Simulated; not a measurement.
MgTe:
```cif
data_Mg6Te6
_chemical_formula_sum 'Mg6 Te6'
_space_group_name_H-M_alt 'P63mc'
_space_group_IT_number 186
_space_group_name_Hall 'P 6c -2c'
_cell_length_a 4.57356
_cell_length_b 4.57356
_cell_length_c 22.38806
_cell_angle_alpha 90.000
_cell_angle_beta 90.000
_cell_angle_gamma 120.000
loop_
_atom_site_label
_atom_site_type_symbol
_atom_site_symmetry_multiplicity
_atom_site_Wyckoff_symbol
_atom_site_fract_x
_atom_site_fract_y
_atom_site_fract_z
_atom_site_occupancy
Mg1 Mg 2 a 0.00000 0.00000 0.49967 1
Mg2 Mg 2 b 0.33333 0.66667 0.33327 1
Mg3 Mg 2 b 0.66667 0.33333 0.16659 1
Te1 Te 2 a 0.00000 0.00000 0.37455 1
Te2 Te 2 b 0.33333 0.66667 0.20814 1
Te3 Te 2 b 0.66667 0.33333 0.04148 1
```

Relaxed with r²SCAN. r²SCAN (plane waves, PAW) gives a gap of 3.12 eV.

Task: What gap does HSE06 give on the same cell (PAW)?

Result: 3.28 eV, 0.16 eV more. The hybrid was solved on a coarser mesh and at special points; the gap given is the minimum over both.

```
k  v1 r²SCAN  c1 r²SCAN  v1 HSE06  c1 HSE06
-  ---------  ---------  --------  --------
Γ       0.00       3.12      0.00      3.28
A      -0.03       3.46       [?]       [?]
K      -0.75       4.17       [?]       [?]
H      -0.78       4.29     -0.84      4.64
M      -0.43       3.43       [?]       [?]
L      -0.49       3.43       [?]       [?]
```

Task: Top valence (v1) and lowest conduction level (c1) in eV from each method's valence maximum (which need not be a listed point): supply the withheld HSE06 values.

Result: 
- M, v1 HSE06: -0.46
- M, c1 HSE06: 3.76
- A, v1 HSE06: -0.04
- A, c1 HSE06: 3.64
- K, v1 HSE06: -0.80
- K, c1 HSE06: 4.50
- L, v1 HSE06: -0.53
- L, c1 HSE06: 3.74

Cost on shared cores: the r²SCAN run (SCF on a 7×7×2 mesh, then bands and DOS) around 18 core-minutes (rough), the HSE06 run (SCF on 4×4×1, then a few points) roughly 14 core-minutes; the tasks are unlike.

Space group P6_3mc. The cell is a constructed one: a structure type filled with these elements; the Crystallography Open Database files this formula in space group No. 186, but the cells were not matched. Its standing as an ambient phase is unchecked. Symmetry was held in the r²SCAN relaxation; whether a distortion lowers the energy is not shown. Scalar-relativistic: spin–orbit coupling is off unless named, which matters more the heavier the elements.

Potentials: the later of the program's two PAW sets.
